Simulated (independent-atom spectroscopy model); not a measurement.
# TaCu₃Te₄: calculated X-ray and electron spectroscopy data

Density 6.918 g/cm³ (from a DFT-relaxed cell); formula mass 882 g/mol; mass fractions Ta 20.5 %, Cu 21.6 %, Te 57.9 %.

**Photoelectron survey.** Simulated survey. Each area is atoms × Dirac-Hartree-Slater cross section × dipole angular factor (unpolarised light) × TPP-2M mean free path, with flat transmission and tabulated elemental binding energies, so there are no chemical shifts. The TPP-2M gap parameter is set to 0, which shortens the paths if the solid is an insulator. Listed are full shells bound by more than 14 eV, with kinetic energy above 150 eV and area above 1 % of the strongest (a doublet is listed only if both partners pass the cuts on binding and kinetic energy, and then whole if its stronger partner passes 1 %); Auger lines and the 2s levels of N, O and F are left out, and shallow levels are bands in real solids.

Conditions: photon energy 1486.7 eV, 54.7° between source and analyser.

```
binding energy (eV)  assignment  relative intensity
               21.6    Ta 4f7/2                 9.6
               23.5    Ta 4f5/2                 7.6
               32.7    Ta 5p3/2                 1.5
               40.4    Te 4d5/2                17.0
               41.9    Te 4d3/2                11.8
               42.2    Ta 5p1/2                0.69
               75.1    Cu 3p3/2                 9.6
               77.3    Cu 3p1/2                 5.0
              103.3       Te 4p                23.8
              122.5       Cu 3s                 5.5
              169.4       Te 4s                 6.7
              226.4    Ta 4d5/2                16.6
              237.9    Ta 4d3/2                11.4
              400.9    Ta 4p3/2                 8.1
              463.4    Ta 4p1/2                 3.2
              563.4       Ta 4s                 2.6
              573.0    Te 3d5/2               100.0
              583.4    Te 3d3/2                68.6
              820.8    Te 3p3/2                46.3
              870.8    Te 3p1/2                21.0
              932.7    Cu 2p3/2                49.0
              952.3    Cu 2p1/2                24.6
             1006.0       Te 3s                12.7
             1096.7       Cu 2s                13.0
```

**Electron mean free paths.** Computed with TPP-2M (inelastic) and free-atom Dirac partial waves (elastic, transport); the effective attenuation length for overlayers is L = λ(1 − 0.738 ω) with albedo ω = λ/(λ + λ_tr). The TPP-2M gap parameter is set to 0, which shortens the paths if the solid is an insulator. Both formulas are extrapolated above 2 keV.

TPP-2M valence count per formula unit: 62; free-electron plasmon energy 20.1 eV.

| energy (eV) | inelastic λ (nm) | elastic (nm) | transport (nm) | albedo | attenuation length (nm) |
| --- | --- | --- | --- | --- | --- |
| 118 | 0.521 | 0.571 | 1.31 | 0.284 | 0.412 |
| 500 | 1.15 | 0.827 | 2.70 | 0.299 | 0.899 |
| 700 | 1.46 | 0.973 | 3.66 | 0.285 | 1.15 |
| 1070 | 2.00 | 1.20 | 5.75 | 0.259 | 1.62 |
| 1400 | 2.46 | 1.37 | 7.86 | 0.239 | 2.03 |
| 2000 | 3.26 | 1.65 | 12.2 | 0.210 | 2.75 |
| 3000 | 4.51 | 2.06 | 20.9 | 0.177 | 3.92 |
| 10000 | 12.3 | 4.21 | 120 | 0.093 | 11.4 |

**Electron-excited X-ray lines.** Simulated for a thin foil from relativistic binary-encounter-Bethe cross sections with tabulated yields, Coster-Kronig feeding and branching; no absorption or detector response. Only a fixed set of main lines is modelled (Kα, Kβ; from Sc Lℓ, Lη, Lα, Lβ1-4,6,15, Lγ1-3; from Gd Mα and Mβ, which are rough), and Siegbahn partners within 80 eV are merged at their weighted mean. Lines under 0.5 % are left out.

Conditions: 200 keV beam, spectrum up to 10 keV.

Peaks as energy (keV) (assignment, relative intensity): 0.811 (Cu Lℓ, 5.1), 0.831 (Cu Lη, 1.2), 0.929 (Cu Lα1,2, 81.3), 0.949 (Cu Lβ1, 20.9), 1.022 (Cu Lβ3,4, 4.1), 1.709 (Ta Mα1,2, 47.6), 1.766 (Ta Mβ, 14.9), 3.335 (Te Lℓ, 3.8), 3.606 (Te Lη, 1.3), 3.768 (Te Lα1,2, 100.0), 4.029 (Te Lβ1, 45.1), 4.101 (Te Lβ3,4, 18.5), 4.173 (Te Lβ6, 0.79), 4.302 (Te Lβ2,15, 13.3), 4.572 (Te Lγ1, 6.1), 4.829 (Te Lγ2,3, 3.9), 7.173 (Ta Lℓ, 1.2), 8.041 (Cu Kα1,2, 77.6), 8.140 (Ta Lα1,2, 26.2), 8.905 (Cu Kβ1,3, 10.4), 9.213 (Ta Lβ4, 2.1), 9.343 (Ta Lβ1, 11.0), 9.488 (Ta Lβ3, 2.6), 9.651 (Ta Lβ2,15, 4.6).

**Photon attenuation.** Mixture-rule values, computed from tabulated elemental coefficients (Elam et al. 2002): photoabsorption, coherent and incoherent scattering.

```
hν (keV)  μ/ρ (cm²/g)  half-value layer (mm)  photo (%)  coherent (%)  incoherent (%)
    7.17        267.6                0.00374       98.6           1.4             0.0
   8.048        198.2                0.00506       98.3           1.7             0.0
      10        182.4                0.00549       98.5           1.5             0.0
   17.48        48.45                 0.0207       96.7           3.1             0.2
      30        11.41                 0.0878       92.8           6.4             0.9
   59.54        5.257                  0.191       93.1           4.8             2.1
      80        3.605                  0.278       92.6           4.3             3.1
     104        1.830                  0.547       88.6           5.3             6.0
     356       0.1458                   6.87       37.1           7.0            55.9
     675      0.07742                   12.9       14.4           3.8            81.8
```
